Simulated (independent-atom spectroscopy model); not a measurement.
**Microprobe k-ratios of ZrNbP**

Material: ZrNbP, density 6.97 g/cm³ (from a cell in the Crystallography Open Database). Simulated microprobe data: single-scattering Monte Carlo (8000 tracks, Dirac elastic cross sections, Joy-Luo stopping), k-ratios against notional pure-element standards, absorption on the way out, no fluorescence or Coster-Kronig feeding. H to Be give no line.

Input settings:

```yaml
task: "epma"
elements: ["Zr", "Nb", "P"]
counts: [1, 1, 1]
density: 6.97   # g/cm^3
beam_energy: 10.0   # keV
take_off_angle: 40   # deg
```

Beam 10 keV at normal incidence, take-off angle 40°.

```tsv
line	mass share (%)	k-ratio	k / mass fraction	escaping fraction	mean depth (nm)
Zr Lα	42.4	0.408	0.96	0.91	120
Nb Lα	43.2	0.404	0.94	0.89	120
P Kα	14.4	0.159	1.10	0.91	120
```

Run: 0.49 s of CPU time on 1 thread of Intel(R) Xeon(R) Processor @ 2.60GHz (shared host), peak memory 0.87 GiB. The time includes the standards where they had not yet been cached.
